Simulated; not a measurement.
TiPbO₃:
```
TiPbO3
1.0
    3.84271     0.00000     0.00000
    0.00000     3.84271     0.00000
    0.00000     0.00000     4.48549
Ti Pb O
1 1 3
Direct
  0.50000   0.50000   0.59188
  0.00000   0.00000   0.14038
  0.00000   0.50000   0.48894
  0.50000   0.00000   0.48894
  0.50000   0.50000   0.98006
```

Relaxed with r²SCAN. Special points in fractions of this cell's reciprocal vectors: Γ (0.000, 0.000, 0.000); X (0.000, 0.500, 0.000); M (0.500, 0.500, 0.000); Z (0.000, 0.000, 0.500); R (0.000, 0.500, 0.500); A (0.500, 0.500, 0.500).

Problem. List the band energies nearest the valence-band maximum at these points for plane-wave PAW r²SCAN.

Solution. In eV from the valence-band maximum; about four levels below and three above (degenerate sets whole), none deeper than 8.9 eV; points with the same levels are listed once.

```json
[
 {"k": "Γ", "below": "-2.54 -2.30 -1.46 -1.46", "above": "2.16 3.83 3.83"},
 {"k": "X", "below": "-2.50 -2.44 -2.37 0.00", "above": "3.44 3.51 3.73"},
 {"k": "M", "below": "-3.00 -3.00 -2.52 -2.16 -0.61", "above": "3.25 3.66 3.66"},
 {"k": "Z", "below": "-2.37 -1.45 -1.45 -1.03", "above": "2.16 3.16 4.18 4.18"},
 {"k": "R", "below": "-2.75 -2.18 -1.39 -0.94", "above": "3.32 3.81 4.24"},
 {"k": "A", "below": "-3.75 -1.23 -1.23 -0.62", "above": "3.43 3.43 4.02"}
]
```

Space group P4mm. Its axis ratio c/a = 1.17 departs by over 6 % from that of the usual cell of this phase: another minimum, or an error of the functional. The cell was relaxed with r²SCAN under the symmetry of its start; phonons on a q-mesh show no instability. No spin polarisation was allowed. Scalar-relativistic: spin–orbit coupling is off unless named, which matters more the heavier the elements.

Potentials: the earlier of the program's two PAW sets.
